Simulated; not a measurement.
Values for one crystal, relaxed and computed with an electronic-structure code at the LDA level (PAW); other levels are named.

| Property | Result |
|---|---|
| Volume per atom | 13.75 Å³ |
| Band gap | 4.42 eV (direct) |
| Hole effective mass, band 2 of 2 at the edge | 1.5 along x, 11 along z (mₑ) |
| Electronic dielectric constant ε∞ (DFPT) | 3.73 (xx = yy), 3.81 (zz) |
| Static dielectric constant ε0 (ions relaxed, cell fixed) | 10.1 (xx = yy), 8.27 (zz) |
| Formation energy from the elements (no fitted shifts) | -2.77 eV/atom |
| Electron effective mass | 2.2, 2.2, 11 mₑ (principal values) |

### Question
Which of these materials gives this?
(A) TlBr, rock salt
(B) Sr2FeH6, Fm-3m (Sr on 8c, Fe on 4a, H on 24e)
(C) SrWO4, I4_1/a (Sr on 4a, W on 4b, O on 16f)
(D) ZrS2, CdI2 type

### Answer
C, SrWO4, I4_1/a (Sr on 4a, W on 4b, O on 16f)

The workflow started from a Materials Project entry (that database holds measured and hypothetical structures alike); the Crystallography Open Database copy checked does not list it. Whether it is the stable phase at ambient conditions was not checked. The LDA relaxation kept the symmetry of its start; of distortions, only those at the zone centre were tested. No spin polarisation was allowed. No Hubbard U is applied. The references are the lowest solids computed at this level, not always the standard phases (solids in place of the gases). Spin–orbit coupling is left out wherever it is not named.

Potentials: the later of the program's two PAW sets.
